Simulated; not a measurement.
With DFT-PBE with PAW potentials, MgTl in the CsCl type structure (Pm-3m) relaxes to a = 3.695 Å. Against the elements it lies at -0.038 eV/atom, with no fitted shifts.

Electronic character: metallic (no gap).

The first step of the workflow began from a Materials Project structure, measured or hypothetical; the Crystallography Open Database files this formula in space group No. 221, but the cells were not matched. Its standing as an ambient phase is unchecked. The cell was relaxed with PBE under the symmetry of its start; whether a distortion lowers the energy is not shown. The references are the lowest solids computed at this level, not always the standard phases. Scalar-relativistic: spin–orbit coupling is off unless named, which matters more the heavier the elements.

Potentials: the later of the program's two PAW sets.
